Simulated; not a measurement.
TiPbO3:
```yaml
crystal:
  lattice:
    - [3.96654, 0.00000, 0.00000]
    - [0.00000, 3.96654, 0.00000]
    - [0.00000, 0.00000, 3.96654]
  atoms:
    - { symbol: Ti, position: [0.50000, 0.50000, 0.50000] }
    - { symbol: Pb, position: [0.00000, 0.00000, 0.00000] }
    - { symbol: O, position: [0.50000, 0.00000, 0.50000] }
    - { symbol: O, position: [0.00000, 0.50000, 0.50000] }
    - { symbol: O, position: [0.50000, 0.50000, 0.00000] }
```

Relaxed with PBE. Special points in fractions of this cell's reciprocal vectors: Γ (0.000, 0.000, 0.000); X (0.000, 0.500, 0.000); M (0.500, 0.500, 0.000); R (0.500, 0.500, 0.500).

Question: List the band energies nearest the valence-band maximum at these points for the unnamed program at the PBE level (PAW).

Answer: In eV from the valence-band maximum; about four levels below and three above (degenerate sets whole), none deeper than 8.9 eV; points with the same levels are listed once.

```json
[
 {"k": "Γ", "below": "-1.43 -1.43 -1.43 -0.95 -0.95 -0.95", "above": "1.66 1.66 1.66"},
 {"k": "X", "below": "-1.66 -0.93 -0.93 0.00", "above": "1.66 2.76 3.27 3.27"},
 {"k": "M", "below": "-2.57 -2.57 -2.06 -1.52 -0.29", "above": "3.29 3.29 3.94"},
 {"k": "R", "below": "-4.30 -4.30 -0.33 -0.33 -0.33", "above": "3.60 3.60 3.60"}
]
```

Space group Pm-3m (cubic perovskite). This is a known high-temperature phase of the composition, computed here at zero pressure and temperature. The PBE relaxation kept the symmetry of its start. At this level the phase is dynamically unstable (imaginary phonons). The run is not spin-polarised. Spin–orbit coupling is left out wherever it is not named.

Potentials: the later of the program's two PAW sets.
